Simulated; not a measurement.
OsC (zinc blende, F-43m) at seven volumes, plane-wave PAW PBEsol, scaled uniformly. One row is withheld.

```csv
V (Å³/atom),P (GPa)
10.828,35.78
11.185,21.90
11.542,10.07
11.899,-0.02
12.256,-8.62
12.613,-15.94
12.970,?
```

Question: Fit the shown pressures and predict the withheld one.

Answer: Third-order Birch–Murnaghan: P = (3/2)B₀(x^(7/2) − x^(5/2))[1 + (3/4)(B′ − 4)(x − 1)] with x = (V₀/V)^(2/3). Least squares on the six rows gives V₀ = 11.899 Å³/atom, B₀ = 309.9 GPa, B′ = 4.29. At V = 12.970, x = 0.9442 and P = -22.21 GPa. The run itself gave -22.17 GPa.

The start of the workflow was typed in or built on a structure type; neither database checked (COD, Materials Project) lists it. Whether it is the stable phase at ambient conditions was not checked. The PBEsol relaxation kept the symmetry of its start. At this level the phase is mechanically unstable. The run is not spin-polarised. Its formation energy is positive at this level, so the cell may be metastable or incomplete. Scalar-relativistic: spin–orbit coupling is off unless named, which matters more the heavier the elements.

Potentials: the earlier of the program's two PAW sets. The files were generated under PBE; for other functionals the program regenerates the frozen cores, and for LDA and PBEsol the local potential too.
